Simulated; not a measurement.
FrGdS2 (space group R-3m, from a cell of CsGdS2)

Level of theory: DFT, PBEsol, scalar-relativistic, collinear spin; plane waves to 600 eV with PAW datasets, 6×6×6 k-mesh, Gaussian smearing of 0.05 eV; PAW files: the program's generated set soft_2.

```
Fr Gd S
1.0
     2.04798    1.18240    8.07119
    -2.04798    1.18240    8.07119
     0.00000   -2.36480    8.07119
Fr Gd S
1 1 2
Direct
  0.00000 0.00000 0.00000
  0.50000 0.50000 0.50000
  0.22667 0.22667 0.22667
  0.77333 0.77333 0.77333
```

The structure was built from a prototype; whether the compound forms in it isn't claimed.

Magnetic state: ferromagnetic, site spin moments Gd 6.89 μB.

The cell is relaxed to zero pressure at this level.

The cell has space group R-3m (read at 0.01 Å). In it the stress is -0.01, -0.01, 0.00, 0.00, 0.00, 0.00 GPa and the largest force component 0.001 eV/Å. Each change below starts from this cell, without further relaxation. Stress is in GPa, positive in compression, in the order xx, yy, zz, yz, xz, xy; energies are counted from the cell above.

**Question.** One atom was moved along a Cartesian axis, and these forces appeared. Which atom, and about how far?
```
atom  Fx (eV/Å)      Fy      Fz
 Fr1      0.022  -0.001  -0.002
 Gd2      0.102   0.008   0.011
  S3      0.057   0.000   0.001
  S4     -0.181  -0.007  -0.010
```

**Answer.** Atom 4 (S) is moved by 0.05 Å along x; the energy changes by 4.5 meV per cell.

**Question.** What stress follows from an engineering strain of 3 % in xy, atoms carried along?

**Answer.** 0.03, 0.04, 0.02, 0.03, -0.42, -0.90 GPa; the energy changes by 9.8 meV per cell. The gap on the mesh goes from 1.71 eV to 1.64 eV.
| atom | Fx (eV/Å) | Fy | Fz |
| --- | --- | --- | --- |
| Fr1 | 0.000 | 0.000 | 0.000 |
| Gd2 | 0.000 | 0.000 | 0.000 |
| S3 | -0.051 | 0.004 | 0.006 |
| S4 | 0.051 | -0.004 | -0.006 |
The change of the stress over the strain gives a clamped-atom stiffness of about 30 GPa for this component.
In a harmonic crystal the energy would rise by V(½Cε² − σ₀ε), with σ₀ the stress of the unstrained cell, = 9.8 meV, which matches.

Semilocal functionals without a U place occupied f levels too high and empty ones too low, so gaps that touch them come out too small. Scalar-relativistic only: spin–orbit splittings of the heavy atoms' levels are missing. The run wasn't fully tested for a lower electronic state. Site moments are of spin, integrated over atomic spheres. No antiparallel order was tried.

Time and hardware: 3 timed runs behind this (inputs of 4 atoms) took 11 to 14 s of wall time each, on 4 threads of AMD EPYC 9R45 (Zen 5). Launch command: `dft run input.yaml --threads 4 --pin off --max-ram 4096MiB --backend cpu --events-out ev --progress --plain --runs-dir out`. The hosts were shared, and the program was a development build.
